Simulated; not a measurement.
AlN (wurtzite, P6_3mc), DFT-PBEsol with PAW potentials. The conduction-band minimum lies at Γ, with 1 equivalent valley. Second derivatives d²E/dk² of the lowest band at one valley (eV·Å²), along Cartesian directions:

```json
[
 {"direction": "[100]", "d²E/dk²": "25.49"},
 {"direction": "[010]", "d²E/dk²": "25.49"},
 {"direction": "[001]", "d²E/dk²": "26.58"},
 {"direction": "[110]", "d²E/dk²": "25.49"},
 {"direction": "[101]", "d²E/dk²": "26.04"},
 {"direction": "[011]", "d²E/dk²": "26.04"}
]
```

Task: Find the principal effective masses, the density-of-states mass and the conductivity mass.

Result: Off-diagonal terms follow from H_xy = H[110] − (H_xx + H_yy)/2, and m*/mₑ = 7.620 eV·Å² over each eigenvalue: 0.29, 0.30, 0.30. One valley's DOS mass (m₁m₂m₃)^(1/3) = 0.29, conductivity mass 3/(Σ 1/mᵢ) = 0.29 mₑ.

Task: What effective density of states Nc follows at 300 K for parabolic valleys?

Result: Nc = 2.509e19 × 1 × (0.29)^(3/2) ≈ 3.9e18 cm⁻³.

The PBEsol relaxation kept the symmetry of its start.

Potentials: the earlier of the program's two PAW sets. The files were generated under PBE; for other functionals the program regenerates the frozen cores, and for LDA and PBEsol the local potential too.

Edges and masses are those of Kohn–Sham bands, whose gap is no quasiparticle gap.
